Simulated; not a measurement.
Zone-centre phonons of TiGe at 0.4 GPa: input and output

The calculation used an electronic-structure code, DFT PBE0, scalar-relativistic, plane waves, PAW.

Launched with:
```bash
dft run input.yaml --threads 4 --pin off --max-ram 12288MiB --backend cpu --events-out ev --progress --plain --runs-dir out
```

Input (bare energies are in eV):
```yaml
crystal:
  lattice:
    - [0.0, 2.5737, 2.5737]
    - [2.5737, 0.0, 2.5737]
    - [2.5737, 2.5737, 0.0]
  atoms:
    - { symbol: Ti, position: [0.0, 0.0, 0.0] }
    - { symbol: Ge, position: [0.5, 0.5, 0.5] }
basis:
  ecutwfc: 420
kpoints:
  mp_grid: { grid: [10, 10, 10] }
hamiltonian:
  xc: pbe0
scf:
  occupations: { method: fermi_dirac, width: 0.15 }
output:
  eigenvalues: true
phonons:
  method: fd
  eigenvectors: true
  amplitude: 0.01
  supercell: [1, 1, 1]
```

The end of the output:
```
--- Phonons: 2 displaced members + reference (amplitude 0.01 Å, Σ member SCF iterations 24) ---
  symmetry images taken by strict's conditions (phonons.symmetry_images: auto; settled by no image being taken that strict refuses)
  ASR residual: 3.854e-4 → 0.000e0 eV/Å²; symmetrization residual: 1.100e-4 eV/Å²
  largest component of a force at the reference: 3.4e-30 eV/Å
  ASR residual per site (eV/Å²): 3.47e-4 3.85e-4
  Γ frequencies (cm⁻¹): 0.00 0.00 0.00 307.95 307.95 307.95
  density of states and harmonic sums: on the 21×21×21 q-mesh, interpolated from the force constants of a 1×1×1 supercell (no non-analytic term)
  largest difference from the sums on the solved wave vectors: F 4.26e-1 eV, S 6.84e-4 and C_V 2.58e-4 eV/K
  zero-point energy: 0.078548 eV/cell skipped modes (ω ≤ 0): 3   left out of the sums: 5.40e-5 of the cell's modes: C_V's classical limit lies that fraction below 3 k_B per atom; for a crystal, a wire or a layer, F and S can be off by ...
```

Time: 47 s on 4 threads of Intel(R) Xeon(R) 6975P-C (Granite Rapids) (shared host), peak memory 4.7 GiB.

The cell is the ideal cubic rocksalt prototype; whether it is the stable structure of this composition wasn't checked. In a metal, frequencies and elastic constants depend on the k mesh and the smearing, soft modes and shear constants most.